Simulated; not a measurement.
Problem. Each is relaxed and computed with plane-wave PAW r²SCAN. Which is the only metal?
(A) BaGaGeH, P3m1 (Ba on 1b, Ga on 1a, Ge on 1c, H on 1a)
(B) Ge2Pt3, Cmcm (Ge on 4b, Ge on 4c, Pt on 4c, Pt on 8f)
(C) SiGe, Pmma (Si on 2e, Ge on 2f)
(D) GaGeTe, R-3m (Ga on 6c, Ge on 6c, Te on 6c)

Solution. B, Ge2Pt3, Cmcm (Ge on 4b, Ge on 4c, Pt on 4c, Pt on 8f). Ge2Pt3: metal; BaGaGeH: gap 0.56 eV; SiGe: gap 0.58 eV (indirect); GaGeTe: gap 0.60 eV (direct). Typed or built starts, not in the databases checked: SiGe, Pmma (Si on 2e, Ge on 2f). Standing as an ambient phase not checked: Ge2Pt3, Cmcm (Ge on 4b, Ge on 4c, Pt on 4c, Pt on 8f); BaGaGeH, P3m1 (Ba on 1b, Ga on 1a, Ge on 1c, H on 1a); GaGeTe, R-3m (Ga on 6c, Ge on 6c, Te on 6c). Weakly bound layers, chains or molecules computed without a dispersion correction, so cells and soft constants are ill determined: GaGeTe, R-3m (Ga on 6c, Ge on 6c, Te on 6c). All cells were relaxed under the symmetry of their starts (and spin orders); stability against distortions was not tested throughout. Rows with no word on spin ran without spin polarisation. Scalar-relativistic: spin–orbit coupling is off unless named, which matters more the heavier the elements.

Potentials: the later of the program's two PAW sets.
